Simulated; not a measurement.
Given:

MgO (wurtzite)

```xyz
4
Lattice="3.3027 0.0000 0.0000 -1.6514 2.8602 0.0000 0.0000 0.0000 5.0209" Properties=species:S:1:pos:R:3 pbc="T T T"
Mg     0.0000     1.9068     0.0188
Mg     1.6514     0.9534     2.5293
O      0.0000     1.9068     2.0126
O      1.6514     0.9534     4.5230
```

Equation-of-state scan: isotropic scaling of the cell above, V₀ being its volume. The atoms relax within the cell's symmetry.

Calculation: PBEsol (plane waves to 420 eV, PAW, scalar-relativistic). k mesh 11×11×7 (Γ-centred), Fermi-Dirac smearing 0.05 eV. Energies are smeared free energies. Compression counts positive. With the shape held, the modulus is that of even scaling; a crystal free to change shape is softer. MgO was relaxed with its symmetry unable to fall. This structure of MgO comes from the Materials Project and wasn't matched to a measured cell, so whether it has been observed is unchecked; the measured ambient cells at hand have space group No. 225. ΔE is measured from the relaxed starting cell.

The scan covers V/V₀ from 0.900 to 1.100 in 11 points.

What pressure does the cell carry at V/V₀ = 0.900?

15.6 GPa.

What is ΔE at V/V₀ = 1.100?

37.7 meV/atom.

What is ΔE at V/V₀ = 0.900?

53.0 meV/atom.

(Under strain, the slope of the energy per volume gives the stress and its curvature an elastic modulus.)
